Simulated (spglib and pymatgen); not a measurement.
# LiIn structure problem

Consider the following.

```xyz
4
Lattice="0.0000 3.4075 3.4075 3.4075 0.0000 3.4075 3.4075 3.4075 0.0000" Properties=species:S:1:pos:R:3 pbc="T T T"
Li     3.4075     3.4075     3.4075
Li     5.1112     5.1112     5.1112
In     0.0000     0.0000     0.0000
In     1.7037     1.7037     1.7037
```

Q: What is the symmetry of this crystal? Give space group, standard cell and sites.

A: Cubic, point group m-3m, Pearson symbol cF16; the primitive cell holds 4 atoms. Sites, in one of the equivalent choices of origin:

Space group Fd-3m, origin choice 1 (No. 227); a = b = c = 6.815 Å, α = β = γ = 90.00°

| atom | site | symmetry | x | y | z |
|---|---|---|---|---|---|
| Li | 8a | -43m | 0.0000 | 0.0000 | 0.0000 |
| In | 8b | -43m | 0.5000 | 0.5000 | 0.5000 |

The structure is the DFT-relaxed one (GGA, GGA+U or r2SCAN) of Materials Project entry mp-22460. Worked out with spglib and pymatgen to 0.01 Å.
